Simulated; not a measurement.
Bi2TeO2:
Space group P-3m1 (No. 164); a = b = 4.0359 Å, c = 7.3304 Å, α = β = 90.00°, γ = 120.00°

| atom | site | symmetry | x | y | z |
|---|---|---|---|---|---|
| Bi | 2d | 3m. | 0.3333 | 0.6667 | 0.2016 |
| Te | 1b | -3m. | 0.0000 | 0.0000 | 0.5000 |
| O | 2d | 3m. | 0.6667 | 0.3333 | 0.1144 |

Relaxed with PBEsol.

Give the optical modes at the zone centre with their infrared activity from DFPT, DFT-PBEsol with PAW potentials.

Transverse frequencies, without the LO–TO term; a row sums one degenerate level.

```tsv
ω (cm⁻¹)	degeneracy	IR ((D/Å)²/amu)	activity	symmetry
52	1	32.42	IR	A2u
67	2	0.00	IR-inactive	Eg
80	2	18.62	IR	Eu
147	1	0.00	IR-inactive	A1g
210	2	82.05	IR	Eu
286	2	0.00	IR-inactive	Eg
292	1	68.15	IR	A2u
361	1	0.00	IR-inactive	A1g
```

How high does the top mode go among those that the LO–TO term moves?

325 cm⁻¹ for q along x, 325 cm⁻¹ for q along y, 448 cm⁻¹ for q along z.

The start of the workflow was typed in or built on a structure type; neither database checked (COD, Materials Project) lists it. Its standing as an ambient phase is unchecked. Symmetry was held in the PBEsol relaxation; its stability against distortions is not shown here. The volume moved by 21 % from the start of the relaxation. Scalar-relativistic: spin–orbit coupling is off unless named, which matters more the heavier the elements.

Potentials: the earlier of the program's two PAW sets. The files were generated under PBE; for other functionals the program regenerates the frozen cores, and for LDA and PBEsol the local potential too.
